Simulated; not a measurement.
Task: Write an input for a single-point calculation of RbAcSe2 with PBE (scalar-relativistic), a cutoff of 600 eV (density cutoff 5 times that), a Γ-centred 6×6×6 mesh and Gaussian smearing of 0.05 eV, without spin polarisation. Forces, stress and eigenvalues are wanted. The structure:
```
CELL_PARAMETERS angstrom
2.3635266836 1.3645827670 8.5805037781
-2.3635266836 1.3645827670 8.5805037781
0.0000000000 -2.7291655341 8.5805037781
ATOMIC_POSITIONS crystal
Rb 0.5000000000 0.5000000000 0.5000000000
Ac 0.0000000000 0.0000000000 0.0000000000
Se 0.2667000000 0.2667000000 0.2667000000
Se 0.7333000000 0.7333000000 0.7333000000
```

Result: 
```yaml
crystal:
  lattice:
    - [2.3635266836, 1.364582767, 8.5805037781]
    - [-2.3635266836, 1.364582767, 8.5805037781]
    - [0.0, -2.7291655341, 8.5805037781]
  atoms:
    - { symbol: Rb, position: [0.5, 0.5, 0.5] }
    - { symbol: Ac, position: [0.0, 0.0, 0.0] }
    - { symbol: Se, position: [0.2667, 0.2667, 0.2667] }
    - { symbol: Se, position: [0.7333, 0.7333, 0.7333] }
basis:
  ecutwfc: 600
  ecutrho_ratio: 5
kpoints:
  mp_grid: { grid: [6, 6, 6] }
hamiltonian:
  xc: pbe
scf:
  occupations: { method: gaussian, width: 0.05 }
output:
  forces: true
  stress: true
  eigenvalues: true
```

Run as written, it has 62 valence electrons, 5561 plane waves at Γ, 12 symmetry operations and 32 irreducible k-points; it took 9 SCF iterations in all. It took of the order of 60 core-seconds on a shared host.

The start was a prototype's sites filled with these elements, not a measured cell.
